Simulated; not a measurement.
Input file for the program:

Input:
```yaml
crystal:
  lattice:
    - [0.0, 2.79, 2.79]
    - [2.79, 0.0, 2.79]
    - [2.79, 2.79, 0.0]
  atoms:
    - { symbol: Ca, position: [0.0, 0.0, 0.0] }
kpoints:
  mp_grid: { grid: [10, 10, 10] }
hamiltonian:
  xc: r2scan
  dispersion: d4
  pseudopotentials: { paw: { folder: ./paw }, kind: paw }
scf:
  occupations: { method: gaussian, width: 0.1 }
relax:
  f_tol: 0.02
  max_steps: 150
  cell: {}
output: { eigenvalues: true }
```

Output (shortened):

```
Pseudopotential: Ca, paw, valence charge 10
Functional definition: r2SCAN
Crystal: 1 atoms, lattice volume = 43.435 Å³
Basis set: ecut = 500 eV, 1067 PW (Γ), exchange–correlation on 120×120×120 points (64 copies of the dense FFT grid, shifted against one another)
Bands: 9, of which v1, the nominal top of the filled ones, is band 5 counted from 1 (4 counted from 0)
Symmetry: 48 space group operations
Space group: Fm-3m (ITA 225), of the structure as read, at distance tolerance 3.5e-5 Å
k-points: 47 of 1000
iter 1 solved again at ethr=2.46e-4 eV; its pass at ethr=3.10e-3 eV (dr2=2.46e-2 eV) is discarded
SCF iter   1: F=—  HF=-1821.672976 eV  |F-HF|=—  |Δ(HF+E_count)|=         —  Δρ=8.39e-3  dr2=2.45e-2  dr2_τ=1.11e-3  ethr=2.46e-4  ⟨swp⟩=1.0  Hψ=4158  notcnv=0
preconditioner: auto → none
SCF iter   2: F=—  HF=-1821.721896 eV  |F-HF|=—  |Δ(HF+E_count)|=   4.89e-2  Δρ=5.72e-3  dr2=1.45e-2  dr2_τ=7.86e-4  ethr=2.45e-4  ⟨swp⟩=3.0  Hψ=832  notcnv=0
SCF iter   3: F=—  HF=-1821.732429 eV  |F-HF|=—  |Δ(HF+E_count)|=   1.05e-2  Δρ=1.14e-3  dr2=6.21e-4  dr2_τ=9.16e-5  ethr=1.45e-4  ⟨swp⟩=2.0  Hψ=663  notcnv=0
SCF iter   4: F=—  HF=-1821.732518 eV  |F-HF|=—  |Δ(HF+E_count)|=   8.87e-5  Δρ=2.76e-4  dr2=1.46e-5  dr2_τ=1.27e-6  ethr=6.21e-6  ⟨swp⟩=2.8  Hψ=669  notcnv=0
SCF iter   5: F=—  HF=-1821.732534 eV  |F-HF|=—  |Δ(HF+E_count)|=   1.61e-5  Δρ=3.17e-5  dr2=7.37e-7  dr2_τ=4.83e-8  ethr=1.46e-7  ⟨swp⟩=2.3  Hψ=603  notcnv=0
SCF iter   6: F=-1821.732534 eV  HF=-1821.732534 eV  |F-HF|=1.45e-8  |Δ(HF+E_count)|=   5.31e-7  Δρ=6.09e-6  dr2=2.06e-8  dr2_τ=5.75e-10  ethr=1.00e-9  ⟨swp⟩=5.2  Hψ=2300  notcnv=0
SCF 1 converged in 6 iterations: F = -1821.732534 eV  dr2 = 2.06e-8
relax step   1: F+E_penalty+E_count = -1821.73253418 eV  Δ(F+E_penalty+E_count) = +0.000e0 eV  max|allowed force component| = 0.000e0 eV/Å  Δτ_max = 0.0000 Å  P = -0.343 GPa  Ω = 43.435 Å³  (6 SCF iters, dr2 threshold 1.00e-7 eV, accepted)
Crystal: 1 atoms, lattice volume = 43.054 Å³
iter 1 solved again at ethr=9.16e-8 eV; its pass at ethr=3.10e-3 eV (dr2=9.16e-6 eV) is discarded
SCF iter   1: F=—  HF=-1821.732192 eV  |F-HF|=—  |Δ(HF+E_count)|=         —  Δρ=1.60e-4  dr2=8.62e-6  dr2_τ=4.02e-4  ethr=9.16e-8  ⟨swp⟩=2.1  Hψ=3608  notcnv=0
preconditioner: auto → none
SCF iter   2: F=—  HF=-1821.733205 eV  |F-HF|=—  |Δ(HF+E_count)|=   1.01e-3  Δρ=6.59e-5  dr2=2.93e-6  dr2_τ=4.85e-7  ethr=8.62e-8  ⟨swp⟩=2.0  Hψ=667  notcnv=0
SCF iter   3: F=—  HF=-1821.733206 eV  |F-HF|=—  |Δ(HF+E_count)|=   3.35e-7  Δρ=2.57e-5  dr2=2.85e-7  dr2_τ=3.65e-8  ethr=2.93e-8  ⟨swp⟩=2.0  Hψ=597  notcnv=0
SCF iter   4: F=-1821.733206 eV  HF=-1821.733206 eV  |F-HF|=6.71e-9  |Δ(HF+E_count)|=   1.12e-7  Δρ=1.18e-5  dr2=4.72e-8  dr2_τ=8.33e-9  ethr=1.00e-9  ⟨swp⟩=5.1  Hψ=2382  notcnv=0
WARN: dispersion: an atom stands within reach of a switch of its C6 between two reference coordination numbers of its element …
SCF 2 converged in 4 iterations: F = -1821.733206 eV  dr2 = 4.72e-8
relax step   2: F+E_penalty+E_count = -1821.73320574 eV  Δ(F+E_penalty+E_count) = -6.716e-4 eV  max|allowed force component| = 0.000e0 eV/Å  Δτ_max = 0.0000 Å  P = -0.188 GPa  Ω = 43.054 Å³  energy of the carried Pulay correction = +3.679e-5 eV  (4 SCF iters, …
Crystal: 1 atoms, lattice volume = 42.598 Å³
iter 1 solved again at ethr=1.63e-7 eV; its pass at ethr=3.10e-3 eV (dr2=1.63e-5 eV) is discarded
SCF iter   1: F=—  HF=-1821.732055 eV  |F-HF|=—  |Δ(HF+E_count)|=         —  Δρ=2.00e-4  dr2=1.28e-5  dr2_τ=5.84e-4  ethr=1.63e-7  ⟨swp⟩=2.1  Hψ=3583  notcnv=0
preconditioner: auto → none
SCF iter   2: F=—  HF=-1821.733513 eV  |F-HF|=—  |Δ(HF+E_count)|=   1.46e-3  Δρ=7.84e-5  dr2=4.10e-6  dr2_τ=7.12e-7  ethr=1.28e-7  ⟨swp⟩=2.0  Hψ=665  notcnv=0
SCF iter   3: F=—  HF=-1821.733513 eV  |F-HF|=—  |Δ(HF+E_count)|=   5.00e-7  Δρ=3.14e-5  dr2=4.23e-7  dr2_τ=5.03e-8  ethr=4.10e-8  ⟨swp⟩=2.0  Hψ=595  notcnv=0
SCF iter   4: F=-1821.733514 eV  HF=-1821.733514 eV  |F-HF|=7.40e-9  |Δ(HF+E_count)|=   1.66e-7  Δρ=1.39e-5  dr2=6.43e-8  dr2_τ=1.16e-8  ethr=8.88e-10  ⟨swp⟩=5.1  Hψ=2413  notcnv=0
WARN: dispersion: an atom stands within reach of a switch of its C6 between two reference coordination numbers of its element …
SCF 3 converged in 4 iterations: F = -1821.733514 eV  dr2 = 6.43e-8
relax step   3: F+E_penalty+E_count = -1821.73351359 eV  Δ(F+E_penalty+E_count) = -3.078e-4 eV  max|allowed force component| = 0.000e0 eV/Å  Δτ_max = 0.0000 Å  P = +0.005 GPa  Ω = 42.598 Å³  energy of the carried Pulay correction = +8.120e-5 eV  (4 SCF iters, …
Crystal: 1 atoms, lattice volume = 42.598 Å³
iter 1 solved again at ethr=2.34e-8 eV; its pass at ethr=3.10e-3 eV (dr2=2.34e-6 eV) is discarded
SCF iter   1: F=—  HF=-1821.733433 eV  |F-HF|=—  |Δ(HF+E_count)|=         —  Δρ=2.63e-5  dr2=7.36e-8  dr2_τ=1.09e-7  ethr=2.34e-8  ⟨swp⟩=3.0  Hψ=4777  notcnv=0
preconditioner: auto → none
SCF iter   2: F=—  HF=-1821.733433 eV  |F-HF|=—  |Δ(HF+E_count)|=   6.55e-7  Δρ=1.20e-5  dr2=7.11e-9  dr2_τ=1.12e-8  ethr=7.36e-10  ⟨swp⟩=2.1  Hψ=630  notcnv=0
SCF iter   3: F=—  HF=-1821.733433 eV  |F-HF|=—  |Δ(HF+E_count)|=   1.94e-8  Δρ=3.07e-6  dr2=3.41e-10  dr2_τ=8.05e-10  ethr=7.11e-11  ⟨swp⟩=2.0  Hψ=636  notcnv=0
SCF iter   4: F=-1821.733433 eV  HF=-1821.733433 eV  |F-HF|=4.55e-13  |Δ(HF+E_count)|=   1.65e-9  Δρ=1.03e-7  dr2=3.82e-12  dr2_τ=1.13e-12  ethr=1.00e-12  ⟨swp⟩=4.0  Hψ=1805  notcnv=0
WARN: dispersion: an atom stands within reach of a switch of its C6 between two reference coordination numbers of its element …
SCF 4 converged in 4 iterations: F = -1821.733433 eV  dr2 = 3.82e-12
relax step   4: F+E_penalty+E_count = -1821.73343319 eV  Δ(F+E_penalty+E_count) = +8.040e-5 eV  max|allowed force component| = 0.000e0 eV/Å  Δτ_max = 0.0000 Å  P = +0.004 GPa  Ω = 42.598 Å³  stress off target by 4.17e-3 GPa  SCF on the basis re-selected at …
basis re-selected at this cell: Δ(F+E_penalty+E_count) = +8.040e-5 eV, ΔP = -0.001 GPa vs the last step
dispersion: the relaxed geometry stands within reach of a switch of an atom's C6, across which e_disp changes (each atom's share, over what another start of …
SCF converged after 4 iterations
Stability not checked: this state was not tested for a lower state beside it, because too few of the mixer's solves of this state at the end of the SCF gave a …
Free energy (F): -1821.733433 eV
Harris-Foulkes:  -1821.733433 eV  (|F-HF|=4.55e-13)
Internal energy: -1821.728533 eV  (E = F + TS)
E sigma→0 (E₀):  -1821.730983 eV
Entropy (-TS):   -0.004900 eV (-4.900 meV/atom)
Fermi energy:    4.941620 eV
--- Per-component energies (eV) ---
  E_band       = -184.622508
  E_kinetic    = 251.068170
  E_local      = -851.996726  (includes V_loc(G=0)·N_el)
  E_nonlocal   = 89.823115
  E_hartree    = 281.325138
  E_xc         = -124.819650
  E_vxc        = -176.538515  (∫ρ·V_xc dr)
  E_paw        = -871.419674  (= ΣΔE_a)
  E_vpaw       = -70.268763  (= ΣTr[D̂ρ^β])
  E_aug_tail   = -0.000004  (compensation charges beyond the density's cutoff)
  E_vtau       = 10.639885  (kinetic-family band-sum trace: ∫τ·v_τ [+ j·A + Jᵃ·Aᵃ] dr)
  E_ewald      = -595.432998
  E_disp       = -0.055240  (pairwise vdW)
  E_core_change = -0.220666  (= ΣΔE_core)
  E_smearing   = -0.004900  (= −TS)
  E_closure    = 0.000000  (closes the sum)
  Σ components = -1821.733433   (vs F -1821.733433, Δ=0.00e0)
  [band-id]    e_kinetic+e_local+e_nonlocal+2·e_hartree+e_vxc+e_vpaw+e_augmentation_tail+e_vtau = -184.622562   (vs E_band -184.622508, Δ=-5.38e-5)
--- Forces (eV/Å), atoms counted from 1 ---
  atom   1  Ca     0.00000000     0.00000000     0.00000000
  max |Σ_I F_I| component: 0.0 eV/Å
--- Stress (GPa, compression-positive) ---
        0.004171       0.000000       0.000000
        0.000000       0.004171       0.000000
        0.000000       0.000000       0.004171
  P = ⅓ Tr σ = 0.0042 GPa (0.042 kbar)
--- Band table (eV; the first three rows and the last of 47) ---
  k-point 0: bands = ["-38.8982", "-18.9184", "-18.9184", "-18.9184", "0.6491", "7.6095", "7.6095", "7.6095", "8.7211"]
  k-point 1: bands = ["-38.8968", "-18.9321", "-18.9203", "-18.9203", "0.8280", "7.4034", "7.6738", "7.6738", "8.6639"]
  k-point 2: bands = ["-38.8934", "-18.9677", "-18.9251", "-18.9251", "1.3481", "6.8844", "7.7608", "7.7608", "8.6373"]
  k-point 46: bands = ["-38.8799", "-19.0230", "-18.9978", "-18.9708", "5.0948", "5.6768", "5.7226", "7.9871", "9.6273"]
--- Relaxed structure (3 steps of the walk, 3 accepted, 1 SCFs on fresh bases) ---
  F+E_penalty+E_count = -1821.73343319 eV   max|allowed force component| = 0.000e0 eV/Å   (the final SCF, on the basis selected at the relaxed cell)
  cell:  # Å, volume = 42.5976 Å³
    - [0.0, 2.7719486776783553, 2.7719486776783553]
    - [2.7719486776783553, 0.0, 2.7719486776783553]
    - [2.7719486776783553, 2.7719486776783553, 0.0]
  atoms:
    - { symbol: Ca, position: [0.0, 0.0, 0.0] }
```

Cost: about 13 core-seconds (a rough figure) on shared cores.

Symmetry was held in the r²SCAN+D4 relaxation. The pairwise dispersion correction was not fitted to metals.

Potentials: the earlier of the program's two PAW sets. The files were generated under PBE; for other functionals the program regenerates the frozen cores, and for LDA and PBEsol the local potential too.

The program is a plane-wave DFT code.
